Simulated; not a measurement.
Rb$_{2}$MgCl$_{4}$:
Space group I4/mmm (No. 139); a = b = 4.9938 Å, c = 16.2219 Å, α = β = γ = 90.00°

```json
[
 {"atom": "Rb", "site": "4e", "symmetry": "4mm", "x": "0.0000", "y": "0.0000", "z": "0.3572"},
 {"atom": "Mg", "site": "2a", "symmetry": "4/mmm", "x": "0.0000", "y": "0.0000", "z": "0.0000"},
 {"atom": "Cl", "site": "4e", "symmetry": "4mm", "x": "0.0000", "y": "0.0000", "z": "0.1548"},
 {"atom": "Cl", "site": "4c", "symmetry": "mmm.", "x": "0.0000", "y": "0.5000", "z": "0.0000"}
]
```
(The calculation used a cell of 7 atoms; values per cell refer to that cell.)

Relaxed at zero pressure with plane-wave PAW r²SCAN.

Task: The volume is raised by 6 % and shape and atoms relax at that volume. What pressure results, and how do the axes share the change?

Result: -1.1 GPa; a 1.8 %, b 1.8 %, c 2.2 %; the energy rises by 7 meV/atom. The shape relaxation stopped with slightly more tension along c (1.18 GPa) than along a (1.12 GPa); in so soft a crystal the small difference between the axes is therefore not resolved, and the expansion is close to even.

Task: The gap sampled on the k-mesh is 5.65 eV before. And after?

Result: 5.40 eV.

Task: Give the new structure.

Result: 
Space group I4/mmm (No. 139); a = 5.086 Å, b = 5.086 Å, c = 16.580 Å, α = 90.00°, β = 90.00°, γ = 90.00°

| atom | site | symmetry | x | y | z |
|---|---|---|---|---|---|
| Rb | 4e | 4mm | 0.0000 | 0.0000 | 0.3590 |
| Mg | 2a | 4/mmm | 0.0000 | 0.0000 | 0.0000 |
| Cl | 4e | 4mm | 0.0000 | 0.0000 | 0.1518 |
| Cl | 4c | mmm. | 0.0000 | 0.5000 | 0.0000 |

The phase is kept; no other phase was compared at this pressure.

The first step of the workflow began from a Materials Project structure, measured or hypothetical; the Crystallography Open Database copy checked does not list it. Its standing as an ambient phase is unchecked. The r²SCAN relaxation kept the symmetry of its start; its stability against distortions is not shown here. Scalar-relativistic: spin–orbit coupling is off unless named, which matters more the heavier the elements.

Potentials: the later of the program's two PAW sets.
